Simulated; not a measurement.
Values for one crystal, relaxed and computed with an electronic-structure code at the PBE level (PAW); other levels are named.

```yaml
volume_per_atom: 13.00 Å³
band_gap: 3.92 eV (smallest direct gap 3.95 eV)
Formation energy from the elements (no fitted shifts): -2.87 eV/atom
valence_band_maximum: on the Γ–C line, 17 % of the way from Γ (k = 0.062, 0.062, 0.000 in fractions of the reciprocal vectors)
conduction_band_minimum: at Γ
hole_effective_mass: 1.6, 2.2, 3.6 mₑ (principal values)
electron_effective_mass: 0.38, 0.46, 0.46 mₑ (principal values)
```

Question: Which of these materials gives this?
A) AlN, wurtzite
B) ZnGaNO, Pna2_1 (Zn on 4a, Ga on 4a, O on 4a, N on 4a)
C) Al2O3, Cc (Pearson symbol mS20)
D) Ga2O3, C2/m (Pearson symbol mS20)

Answer: C, Al2O3, Cc (Pearson symbol mS20)

The start of the workflow was typed in or built on a structure type; neither database checked (COD, Materials Project) lists it. It is not the phase usual at ambient conditions (space group No. 167). The cell was relaxed with PBE under the symmetry of its start; whether a distortion lowers the energy is not shown. The references are the lowest solids computed at this level, not always the standard phases (solids in place of the gases).

Potentials: the earlier of the program's two PAW sets.
